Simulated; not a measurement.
**CmSb (CrB-type structure)**

Level of theory: DFT, PBE+U (U_eff = 4 eV on Cm 5f), scalar-relativistic, collinear spin; plane waves to 420 eV with PAW datasets, Γ-centred 8×8×6 mesh, 0.05 eV Gaussian smearing; PAW files: the program's generated set soft_2.

```
CELL_PARAMETERS angstrom
2.09781 -5.97178 0.00000
2.09781 5.97178 0.00000
0.00000 0.00000 4.82017
ATOMIC_POSITIONS crystal
Cm 0.87783 0.12217 0.25000
Cm 0.12217 0.87783 0.75000
Sb 0.61442 0.38558 0.25000
Sb 0.38558 0.61442 0.75000
```

This is a trial structure: such lanthanide and actinide compounds mostly take the rock-salt structure.

The geometry is fixed. Moments are started on Cm in several ways. Signs follow the order of those atoms. q is the propagation vector of an order in a doubled cell, in units of this cell's reciprocal vectors; doubled cells take an equivalent mesh or are counted from a ferromagnetic run in the same cell, unless said otherwise. Energies count from the first row, the state in which the cell was relaxed.

The starts:
- ferromagnetic
- no spin polarisation
- antiferromagnetic in the cell, signs +-
- antiparallel, q = (0, 0, 1/2), signs ++--

Task: Which start ends lowest?

Result: Lowest, alike within 0.5 meV/atom: ferromagnetic; antiparallel, q = (0, 0, 1/2), signs ++--.

```csv
start,largest typed moment (μB),ΔE (meV/atom),gap on the mesh (eV),P (GPa),final spin moments (μB)
ferromagnetic,7.63*,0.0,metal,0.0,Cm 6.94; Sb -0.14
no spin polarisation,0.00,3133.1,metal,0.1,none
"antiferromagnetic in the cell, signs +-",7.00*,7.0,metal,0.1,"Cm 6.94, -6.94"
"antiparallel, q = (0, 0, 1/2), signs ++--",7.00*,-0.1,metal,0.1,"Cm 6.97, -6.97"
```

A star marks runs that didn't start from the typed moments alone: they went on from the state of an earlier run.

1 further start is left out (unconverged or without a whole record).

The program noted a lower state or an instability beside: antiferromagnetic in the cell, signs +-. The lower rows of the table may be what it saw.

The atoms aren't at rest in: no spin polarisation (forces up to 0.41 eV/Å), so relaxing would lower that row.

The row without spin polarisation prices the pairing of the open shell's electrons, in one of several fillings that the shell can take under U, not a magnetic ordering energy.

Only orders that fit these small cells were tried, so the real crystal's order may be another.

Hund's first rule gives Cm³⁺ with 7 f electrons 7 unpaired spins, a spin moment of 7 μB; the run has 6.94 μB on Cm (atomic spheres) and 7.07 f electrons on orthogonalised orbitals. The moment is close to the ion's, so in this run the shell is localised and nearly fully polarised.

Scalar-relativistic only: spin–orbit splittings of the heavy atoms' levels are missing. Site moments are of spin, integrated over atomic spheres.

A lower state of the open shells can't be excluded.

Cost: 6 of the runs behind this (inputs of 4 to 8 atoms) needed 33 s to 2.8 min of wall time each (median 77 s), on 2 threads (processor not recorded). Among them: PBE+U single point (4 runs, 4 to 8 atoms), 33 s to 1.7 min each; PBE+U fixed-volume relaxation (4 atoms), 1.8 min. Each time covers all that its run computed. The program was a development build.
